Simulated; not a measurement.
SrCeN₂:
```xyz
4
Lattice="1.8081 1.0439 5.9202 -1.8081 1.0439 5.9202 0.0000 -2.0878 5.9202" Properties=species:S:1:pos:R:3 pbc="T T T"
N      0.0000     0.0000     4.1808
N      0.0000     0.0000    13.5796
Ce     0.0000     0.0000     8.8802
Sr     0.0000     0.0000     0.0000
```

Relaxed with PBEsol. Independent-particle spectrum: no excitons, no local fields, no scissors shift; 0.1 eV broadening; ε₁ of the summed bands alone.

Task: Tabulate the dielectric function from PBEsol (plane waves, PAW).

Result: 

| E (eV) | ε₁ xx | ε₂ xx | ε₁ zz | ε₂ zz |
|---|---|---|---|---|
| 0.0 | 10.69 | 0.00 | 8.57 | 0.00 |
| 0.4 | 10.93 | 0.00 | 8.71 | 0.00 |
| 0.8 | 11.86 | 0.00 | 9.24 | 0.00 |
| 1.2 | 14.70 | 1.88 | 10.84 | 0.11 |
| 1.6 | 15.24 | 6.04 | 11.33 | 5.14 |
| 2.0 | 9.26 | 12.15 | 9.97 | 7.06 |
| 2.4 | 8.40 | 6.56 | 5.98 | 4.23 |
| 2.8 | 6.61 | 11.36 | 8.35 | 4.90 |
| 3.2 | 3.90 | 10.38 | 5.39 | 6.56 |
| 3.6 | 1.98 | 7.05 | 6.26 | 6.29 |
| 4.0 | 1.61 | 6.08 | 4.67 | 7.54 |
| 4.4 | 1.38 | 4.66 | -0.20 | 6.03 |
| 4.8 | 2.08 | 3.36 | 2.17 | 3.04 |
| 5.2 | 2.98 | 3.28 | 3.15 | 3.32 |
| 5.6 | 4.17 | 3.42 | 3.68 | 2.97 |
| 6.0 | 3.58 | 4.65 | 4.46 | 3.27 |
| 6.4 | 3.37 | 3.99 | 4.07 | 4.25 |
| 6.8 | 4.52 | 4.44 | 4.20 | 4.03 |
| 7.2 | 3.07 | 6.20 | 4.16 | 4.93 |
| 7.6 | 2.89 | 5.71 | 4.31 | 5.63 |
| 8.0 | 3.46 | 8.00 | 4.25 | 6.99 |
| 8.4 | -1.29 | 7.83 | 1.49 | 9.82 |
| 8.8 | -2.06 | 5.48 | -1.16 | 7.78 |
| 9.2 | -1.12 | 4.00 | -2.45 | 6.82 |
| 9.6 | -1.54 | 3.88 | -3.58 | 3.77 |
| 10.0 | -1.48 | 2.67 | -2.52 | 2.62 |
| 10.4 | -0.82 | 2.46 | -1.68 | 1.75 |
| 10.8 | -0.87 | 2.85 | -0.50 | 1.76 |
| 11.2 | -0.90 | 2.57 | -0.71 | 1.86 |
| 11.6 | -1.28 | 1.58 | -0.64 | 1.46 |
| 12.0 | -0.81 | 1.24 | -0.37 | 1.18 |

Task: From ε at 1.6 eV (xx: 15.24 + 6.04i), find n, k, the normal reflectivity and the absorption coefficient.

Result: n = 3.98, k = 0.759, R = 37 %, α = 2kE/ħc = 120000 cm⁻¹.

With all bands, ε∞ without local fields is 10.9 (xx = yy), 8.78 (zz). DFPT, with local fields, gives 10.4 (xx = yy), 7.78 (zz).

Space group R-3m. The workflow started from an entry of the Crystallography Open Database (COD). Its standing as an ambient phase is unchecked. The PBEsol relaxation kept the symmetry of its start; its stability against distortions is not shown here. The workflow began spin-polarised and lost its moments. The 4f shell is in the valence. No Hubbard U is applied. Scalar-relativistic: spin–orbit coupling is off unless named, which matters more the heavier the elements.

Potentials: the later of the program's two PAW sets.
